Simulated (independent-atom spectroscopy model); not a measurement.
# X-ray reflectivity of ZnO / SrTiO₃ / Al₂O₃ / CdTe / GaAs

Calculated: specular X-ray reflectivity by Parratt recursion with Névot-Croce roughness and Henke factors; no beam divergence or background; θ is the grazing angle of incidence, not 2θ. Photon energy 6930.3 eV; layers from the top.

```tsv
layer	density (g/cm³)	thickness (nm)	roughness of its top (nm)
ZnO	5.25	4.55	0.12
SrTiO₃	4.39	8.03	0.84
Al₂O₃	3.66	5.55	0.57
CdTe	5.23	9.56	0.24
GaAs	5.32	substrate	0.65
```

| θ (°) | log₁₀ R |
| --- | --- |
| 0.09 | -0.01 |
| 0.13 | -0.01 |
| 0.17 | -0.02 |
| 0.21 | -0.02 |
| 0.25 | -0.03 |
| 0.29 | -0.05 |
| 0.33 | -0.13 |
| 0.37 | -0.66 |
| 0.41 | -0.90 |
| 0.45 | -0.93 |
| 0.49 | -1.15 |
| 0.53 | -1.64 |
| 0.57 | -1.92 |
| 0.61 | -1.78 |
| 0.65 | -1.78 |
| 0.69 | -1.91 |
| 0.73 | -2.08 |
| 0.77 | -2.25 |
| 0.81 | -2.49 |
| 0.85 | -2.74 |
| 0.89 | -2.73 |
| 0.93 | -2.65 |
| 0.97 | -2.71 |
| 1.01 | -2.95 |
| 1.05 | -3.23 |
| 1.09 | -3.22 |
| 1.13 | -3.12 |
| 1.17 | -3.13 |
| 1.21 | -3.22 |
| 1.25 | -3.33 |
| 1.29 | -3.46 |
| 1.33 | -3.62 |
| 1.37 | -3.68 |
| 1.41 | -3.54 |
| 1.45 | -3.41 |
| 1.49 | -3.40 |
| 1.53 | -3.53 |
| 1.57 | -3.76 |
| 1.61 | -3.92 |
| 1.65 | -3.90 |
| 1.69 | -3.83 |
| 1.73 | -3.81 |
| 1.77 | -3.83 |
| 1.81 | -3.89 |
| 1.85 | -4.00 |
| 1.89 | -4.15 |
| 1.93 | -4.21 |
| 1.97 | -4.13 |
| 2.01 | -4.06 |
| 2.05 | -4.09 |

The reflectivity stays below one half from 0.37° on. Away from its ends the grid shows 6 minima deeper than 0.02 in log₁₀ R, and log₁₀ R is -4.1 at 2.05°.
